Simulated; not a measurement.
The relaxed structure here is a generated cell of BAs: the first start was made by a random draw of sites in a space group, and the end was not matched to a known phase here, so it may be hypothetical. Known forms of BAs include space group No. 216.

One stationary structure of BAs. Space group Fm-3m (No. 225), rock salt type. Calculation: PBE (plane waves to 420 eV, PAW, scalar-relativistic).

```xyz
2
Lattice="0.0000 2.3068 2.3068 2.3068 0.0000 2.3068 2.3068 2.3068 0.0000" Properties=species:S:1:pos:R:3 pbc="T T T"
As     0.0000     0.0000     0.0000
B      2.3068     2.3068     2.3068
```

```yaml
volume_per_atom: 12.28 Å³
band_gap: no gap (metallic)
Density of states at the Fermi level: about 0.53 states/eV/atom (0.05 eV Fermi–Dirac broadening, 17×17×17 k-mesh)
shortest_distances: As–B 2.31 Å; As–As 3.26 Å; B–B 3.26 Å
k-mesh: 17×17×17
```

Band energies at high-symmetry points (eV from the Fermi level; labels of this space group; no spin-orbit coupling), from −5 eV up to 3.4 eV:

```tsv
point	energies
Γ	-0.03 -0.03 -0.03
X	-3.73 -3.73 -3.40
U	-2.84 -0.56
K	-2.84 -0.56
L	1.07 1.07 1.32 1.32
W	3.06
```

No spin polarisation in the result.

The run could not lower the symmetry of its start; a shaken copy of this end point relaxes with PBE to F-43m (No. 216), 0.90 eV/atom lower.
